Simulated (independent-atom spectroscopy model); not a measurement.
**X-ray reflectivity of La / Sn / GaN**

Model calculation of the specular X-ray reflectivity by Parratt recursion with Névot-Croce roughness and Henke factors; no beam divergence or background; θ is the grazing angle of incidence, not 2θ. Photon energy 8047.8 eV; layers from the top.

```
layer  density (g/cm³)  thickness (nm)  roughness of its top (nm)
   La             5.58            1.73                       0.58
   Sn             6.56            3.51                       0.33
  GaN             6.15       substrate                       0.92
```

```
θ (°)  log₁₀ R
  0.1    -0.04
 0.15    -0.06
  0.2    -0.08
 0.25    -0.11
  0.3    -0.17
 0.35    -0.70
  0.4    -1.24
 0.45    -1.56
  0.5    -1.80
 0.55    -2.02
  0.6    -2.22
 0.65    -2.42
  0.7    -2.62
 0.75    -2.82
  0.8    -3.02
 0.85    -3.23
  0.9    -3.43
 0.95    -3.64
    1    -3.82
 1.05    -3.99
  1.1    -4.13
 1.15    -4.23
  1.2    -4.32
 1.25    -4.40
  1.3    -4.47
 1.35    -4.55
  1.4    -4.62
 1.45    -4.69
  1.5    -4.77
 1.55    -4.84
  1.6    -4.90
 1.65    -4.96
  1.7    -5.02
 1.75    -5.07
  1.8    -5.12
 1.85    -5.17
  1.9    -5.22
 1.95    -5.27
    2    -5.33
 2.05    -5.38
  2.1    -5.45
 2.15    -5.51
  2.2    -5.58
 2.25    -5.65
  2.3    -5.73
 2.35    -5.81
  2.4    -5.89
 2.45    -5.98
  2.5    -6.07
 2.55    -6.16
```

The reflectivity stays below one half from 0.35° on. Away from its ends the grid shows no minima deeper than 0.02 in log₁₀ R, and log₁₀ R is -6.2 at 2.55°.
